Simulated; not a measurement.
CuI in space group P6_422 (No. 181; Cu on 3c, I on 3d), PBEsol in a plane-wave PAW code, all energies at zero smearing, with the estimated change up to a 700 eV cutoff added, with one set of potentials and settings (totals compare only within such a set). Cell of 6 atoms (3 Cu, 3 I): -42063.584 eV.

```json
[
 {"element": "Cu", "reference phase": "Fm-3m, 1 atoms in the cell", "E (eV/atom)": "-6588.7834"},
 {"element": "I", "reference phase": "Cmce, 4 atoms in the cell", "E (eV/atom)": "-7432.3869"}
]
```

Formation energy per atom, worked out: (-42063.584 − 3×(-6588.7834) − 3×(-7432.3869))/6 = -0.012 eV/atom (-1 kJ per mol of atoms), at 0 K, without zero-point energy or fitted corrections.

The start of the workflow was typed in or built on a structure type; neither database checked (COD, Materials Project) lists it. It is not the phase usual at ambient conditions (space group No. 216). Symmetry was held in the PBEsol relaxation; whether a distortion lowers the energy is not shown. The workflow began spin-polarised and lost its moments. The references are the lowest solids computed at this level, not always the standard phases. Scalar-relativistic: spin–orbit coupling is off unless named, which matters more the heavier the elements.

Potentials: the earlier of the program's two PAW sets. The files were generated under PBE; for other functionals the program regenerates the frozen cores, and for LDA and PBEsol the local potential too.
